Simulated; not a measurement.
**TiS₂: computed property card**

TiS2:
```yaml
crystal:
  lattice:
    - [0.00000, 4.80976, 4.80976]
    - [4.80976, 0.00000, 4.80976]
    - [4.80976, 4.80976, 0.00000]
  atoms:
    - { symbol: Ti, position: [0.62500, 0.62500, 0.12500] }
    - { symbol: Ti, position: [0.62500, 0.12500, 0.62500] }
    - { symbol: Ti, position: [0.62500, 0.62500, 0.62500] }
    - { symbol: Ti, position: [0.12500, 0.62500, 0.62500] }
    - { symbol: S, position: [0.87502, 0.87502, 0.87502] }
    - { symbol: S, position: [0.87507, 0.37498, 0.37498] }
    - { symbol: S, position: [0.87502, 0.87502, 0.37493] }
    - { symbol: S, position: [0.37498, 0.87507, 0.37498] }
    - { symbol: S, position: [0.37493, 0.87502, 0.87502] }
    - { symbol: S, position: [0.37498, 0.37498, 0.37498] }
    - { symbol: S, position: [0.87502, 0.37493, 0.87502] }
    - { symbol: S, position: [0.37498, 0.37498, 0.87507] }
```

Space group Fd-3m (No. 227); conventional cell a = b = c = 9.620 Å, α = β = γ = 90.00°.

Method: plane-wave PAW PBEsol. Structure relaxed to zero pressure with the same functional. Other levels are named where they apply.

Cell and energy:

| Quantity | Value |
|---|---|
| Volume per atom | 18.54 Å³ |
| Density | 3.34 g/cm³ |
| Formation energy from the elements (no fitted shifts) | -1.33 eV/atom |

Electronic structure:

| Property | Value |
|---|---|
| Electronic character | metallic (no gap) |
| Density of states at the Fermi level | 0.04 states/eV per atom (mean over ±0.08 eV) |

Mechanics:

| Quantity | Value |
|---|---|
| Bulk modulus (Birch–Murnaghan fit) | 52.3 GPa |
| Pressure derivative B′ | 5.0 |
| Elastic constants (relaxed ions, GPa) | C11 = 81.7, C12 = 37.3, C44 = 38.3 |
| Mechanical stability | stable (all eigenvalues of C positive) |
| Hill bulk and shear moduli | 52.1 and 30.8 GPa |
| Young's modulus | 77.2 GPa |
| Poisson's ratio | 0.25 |
| Debye temperature from the elastic constants | 379 K |

Charges:

| Property | Value |
|---|---|
| Bader charges | Ti +1.70, S -0.85 e |

The workflow started from a Materials Project entry (that database holds measured and hypothetical structures alike); the Crystallography Open Database copy checked does not list it. It is not the phase usual at ambient conditions (space group No. 164). The cell was relaxed with PBEsol under the symmetry of its start; whether a distortion lowers the energy is not shown. The run is not spin-polarised. A small band overlap can be real or an error of a semilocal functional. As this level gives no gap, shear constants depend on the k-mesh and smearing (Fermi–Dirac, 0.1 eV here). The references are the lowest solids computed at this level, not always the standard phases.

Potentials: the later of the program's two PAW sets.
